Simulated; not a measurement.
Mo:
```yaml
crystal:
  lattice:
    - [-1.56472, 1.56472, 1.56472]
    - [1.56472, -1.56472, 1.56472]
    - [1.56472, 1.56472, -1.56472]
  atoms:
    - { symbol: Mo, position: [0.00000, 0.00000, 0.00000] }
```

Relaxed with PBEsol. Special points in fractions of this cell's reciprocal vectors: Γ (0.000, 0.000, 0.000); H (0.500, -0.500, 0.500); N (0.000, 0.000, 0.500); P (0.250, 0.250, 0.250).

### Question
List the band energies nearest the Fermi level at these points for DFT-PBEsol with spin–orbit coupling with PAW potentials.

### Answer
In eV from the Fermi level; about four levels below and three above (degenerate sets whole), none deeper than 8.9 eV; … stands for higher levels left out; points with the same levels are listed once.

| k | below | above |
|---|---|---|
| Γ | -1.60 -1.60 -1.60 -1.60 -1.46 -1.46 | … |
| H | -5.77 -5.77 -5.77 -5.77 | 3.91 3.91 3.91 3.91 |
| N | -5.62 -5.62 -3.66 -3.66 | 1.51 1.51 1.58 1.58 |
| P | -2.78 -2.78 -2.78 -2.78 | 2.36 2.36 2.36 2.36 |

Space group Im-3m (bcc (W type)). The PBEsol relaxation kept the symmetry of its start. No spin polarisation was allowed.

Potentials: the earlier of the program's two PAW sets. The files were generated under PBE; for other functionals the program regenerates the frozen cores, and for LDA and PBEsol the local potential too.
